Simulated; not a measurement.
## Polymorphs of SiRu₃

These are results of an electronic-structure code, DFT PBE, scalar-relativistic, plane waves, PAW, not measurements. All cells share a 420 eV cutoff and Γ-centred k meshes spaced at most about 0.3 Å⁻¹ (about 0.25 or finer for metals, 2π included). No spin polarisation.

The zero of energy is the elements' standard structures at the same level; no fitted shifts are applied.

These are static total energies at zero pressure. Larger cells and other orderings weren't all tried, so the list isn't exhaustive. For metals, differences of a few meV/atom aren't resolved.

Invented guesses were relaxed alike, and ends that match in structure were merged. ΔE counts from the first row. Coordination counts Ru atoms around Si (those within 1.25 times the shortest such distance or 1.15 times the sum of covalent radii; a plus sign parts nearer from farther groups). The ends were matched against large subsets of the Crystallography Open Database and the Materials Project, so a missing match doesn't prove that a structure is unreported.

| # | reached from | type and space group | atoms | Å³/atom | coordination | ΔE (meV/atom) | gap on mesh (eV) | in databases |
| --- | --- | --- | --- | --- | --- | --- | --- | --- |
| 1 | random cell | P4/mmm (No. 123) | 4 | 13.3 | Si 8 | 0 | 0.00 | no match |
| 2 | a relaxed cell, shaken at random and relaxed again | P-1 (No. 2) | 8 | 13.6 | Si 9 | 82 | 0.00 | no match |
| 3 | GdCl3 type (P6_3/m) | P6_3/m (No. 176) | 8 | 13.6 | Si 3+6 | 90 | 0.00 | no match |
| 4 | NbNi3 type (I4/mmm) | TiAl3 (D0_22), I4/mmm (No. 139) | 4 | 13.4 | Si 12 | 116 | 0.00 | no match |

The lowest: Space group P4/mmm (No. 123), tetragonal, a = 2.825 Å, c = 6.649 Å. Around Si lie 8 Ru at 2.48 Å, 4 Si at 2.83 Å and 2 Ru at 3.32 Å; Ru on a site of symmetry 4mm is surrounded by 4 Si at 2.48 Å and 9 Ru at 2.73–2.93 Å; Ru on a site of symmetry 4/mmm has 12 Ru at 2.73–2.83 Å and 2 Si at 3.32 Å. Its energy over the elements is −0.24 eV/atom. A negative formation energy is needed for stability but isn't enough: competing phases decide. An observed structure of this formula, if there is one, may be missing.

Space group P4/mmm (No. 123). a = 2.825 Å, b = 2.825 Å, c = 6.649 Å, α = 90.00°, β = 90.00°, γ = 90.00°
```csv
atom,site,symmetry,x,y,z
Si,1d,4/mmm,0.5000,0.5000,0.5000
Ru,2g,4mm,0.0000,0.0000,0.2796
Ru,1c,4/mmm,0.5000,0.5000,0.0000
```

The second: Space group P-1 (No. 2), triclinic, a = 4.262 Å, b = 5.437 Å, c = 5.446 Å, α = 60.3°, β = 84.5°, γ = 88.1°. Around Si lie 5 Ru at 2.37–2.46 Å, 2 Ru at 2.62–2.63 Å, 2 Ru at 2.85–2.88 Å and 3 Ru at 3.07–3.08 Å; Ru on its first site is surrounded by 2 Si at 2.37–2.46 Å, 8 Ru at 2.62–2.87 Å, 1 Si at 2.85 Å, 1 Si at 3.07 Å and 1 Ru at 3.15 Å; around Ru on its second site lie 1 Si at 2.37 Å, 2 Si at 2.62–2.63 Å, 8 Ru at 2.67–2.87 Å, 1 Ru at 3.06 Å and 1 Si at 3.08 Å; Ru on its third site has 2 Si at 2.39–2.46 Å, 9 Ru at 2.62–2.95 Å, 1 Si at 2.88 Å and 1 Si at 3.08 Å. Counting Ru atoms around Si, the first has Si 8 and the second has Si 9. Cells relaxed within their symmetry can be saddle points. Some structure types and database cells were kept out of the candidates from the start, so a known form may be missing.
